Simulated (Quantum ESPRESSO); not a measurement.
## Calculated data, AlSi₂Ge₄P (made-up cell)

Computed with Quantum ESPRESSO 7.5. Calculation on a made-up crystal cell, not a measurement: periodic Kohn-Sham density functional theory in plane waves with PseudoDojo standard norm-conserving scalar-relativistic pseudopotentials, each functional with its own files (v0.5 for PBE, v0.4.1 for LDA and PBEsol), no spin polarisation, no spin-orbit coupling, atoms not relaxed, stress positive in tension, energies less a fixed whole-eV offset for each atom's element; levels are Kohn-Sham levels at fractions of this cell's reciprocal vectors, counted from the reference band (half the neutral cell's valence electrons, rounded up) at Gamma; error bars cover cutoff and k-mesh only, not smearing or the files; added strain carries the atoms with the cell, and shear is the tensor component; each bar is the largest change over components, and at least 0.002 eV, 0.002 eV per angstrom or 0.02 GPa; energies are for the whole cell, and the offsets were chosen from early runs and are not element reference energies.

```cif
# cell vector a (Å): 5.8225 -0.0149 -0.0442
# cell vector b (Å): -0.0149 5.8021 0.0287
# cell vector c (Å): -0.0442 0.0287 5.7991
data_AlSi2Ge4P
_symmetry_space_group_name_H-M 'P 1'
_symmetry_Int_Tables_number 1
_cell_length_a 5.8227
_cell_length_b 5.8022
_cell_length_c 5.7993
_cell_angle_alpha 89.432
_cell_angle_beta 90.872
_cell_angle_gamma 90.296
_cell_volume 195.89
loop_
_atom_site_label
_atom_site_type_symbol
_atom_site_fract_x
_atom_site_fract_y
_atom_site_fract_z
_atom_site_occupancy
P1 P 0.98562 0.99968 0.00562 1
Si1 Si 0.99908 0.50819 0.50330 1
Ge1 Ge 0.50306 0.99446 0.49164 1
Ge2 Ge 0.51177 0.49304 0.99793 1
Ge3 Ge 0.25790 0.24340 0.23476 1
Si2 Si 0.24779 0.74225 0.73762 1
Al1 Al 0.75713 0.24394 0.74549 1
Ge4 Ge 0.75644 0.75578 0.25586 1
_calc_lattice_type 'zincblende/diamond'
_calc_functional 'pbe'
_calc_cutoff 1061  # eV
_calc_fermi_dirac_smearing 0.1  # eV
_calc_scf_tolerance 1e-07  # eV
_calc_electrons_removed 0
_calc_added_strain_kind 'zz'
_calc_added_strain -0.0191
_calc_k_mesh '6 x 6 x 6, shifted by half a step'
_calc_structure_shown 'before the added strain of -0.0191'
_calc_free_energy_less_offsets -0.531  # eV
_calc_smearing_term_minus_ts -0.02078  # eV
_calc_scf_iterations 10
_calc_pressure -3.428  # GPa
_calc_stress_xx 4.122  # GPa
_calc_stress_yy 3.619  # GPa
_calc_stress_zz 2.543  # GPa
_calc_stress_yz 0.6852  # GPa
_calc_stress_xz -0.4489  # GPa
_calc_stress_xy -0.7733  # GPa
_calc_error_bar_energy 0.002047  # eV
_calc_error_bar_stress 0.02  # GPa
_calc_error_bar_force 0.003584  # eV/angstrom
_calc_error_bars_from 'tighter rerun of a related cell'
```

Atoms:
```
atoms element  atom site  atom energy offset (eV)
            P          1                     -189
           Si          2                     -115
           Ge          3                    -2430
           Ge          4                    -2430
           Ge          5                    -2430
           Si          6                     -115
           Al          7                      -64
           Ge          8                    -2430
```

Forces:
```
site  x (eV/Å)  y (eV/Å)  z (eV/Å)
   1    0.9886   -0.2574    -0.746
   2    0.4279   -0.6158   -0.2041
   3   -0.4216    0.2074    0.7407
   4   -0.2503    0.5062   -0.7719
   5   -0.7699    0.4193    0.7029
   6    0.1805    0.1607    0.5644
   7  -0.06205    0.2002   -0.1199
   8  -0.09306   -0.6207   -0.1661
```
